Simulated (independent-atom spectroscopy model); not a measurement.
Calculated: angle-resolved photoelectron peak ratio of a uniform film on a substrate, with effective attenuation lengths from TPP-2M inelastic mean free paths (nominal band gaps) corrected for elastic scattering by the single-scattering albedo, Dirac-Hartree-Slater cross sections, magic-angle geometry in the dipole approximation. Angles are from the surface normal. Film ZnSe (4.65 g/cm³) on GaN (6.15 g/cm³), photon energy 1486.7 eV, peaks Zn 2p3/2 (film) and Ga 2p3/2 (substrate).

Attenuation lengths: 0.925 nm for the film peak in the film, 0.787 nm for the substrate peak in the film and 0.707 nm in the substrate.

Q: The model is R = R∞·[1 − exp(−d/(L_f cos θ))]/exp(−d/(L_s cos θ)), with L_f and L_s the lengths of the film and substrate peaks in the film, and R∞ = 0.5098 the ratio of the two bulk signals. How thick is the film?

```
emission angle (°)  film/substrate ratio
                 0                 0.547
                10                 0.560
                20                 0.601
                30                 0.682
                40                 0.831
                45                 0.951
                50                  1.12
                55                  1.39
```

A: d = 0.62 nm. At normal emission 1 − exp(−d/L_f) = 0.488 and exp(−d/L_s) = 0.455, which gives R ≈ 0.547.
